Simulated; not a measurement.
Q: ZnSnO₃ in space group R3c (No. 161; Zn on 6a, Sn on 6a, O on 18b) is relaxed with HSE06 (plane waves, PAW). What lattice parameters of the conventional cell result?

A: a = 5.265 Å, c = 14.029 Å.

Q: Give the free coordinates with the occupied sites.

A: In one choice of origin and axes:

| atom | site | symmetry | x | y | z |
|---|---|---|---|---|---|
| Zn | 6a | 3. | 0.0000 | 0.0000 | 0.2835 |
| Sn | 6a | 3. | 0.0000 | 0.0000 | 0.0011 |
| O | 18b | 1 | 0.3703 | 0.0225 | 0.2380 |

Q: Is it a metal or does it have a gap at this level?

A: A gap of 3.19 eV, direct.

Symmetry was held in the HSE06 relaxation. The hybrid was solved on a coarse mesh, the path and, where they were found, the r²SCAN edge points; its band edges are the extreme levels among these. Scalar-relativistic: spin–orbit coupling is off unless named, which matters more the heavier the elements.

Potentials: the later of the program's two PAW sets.
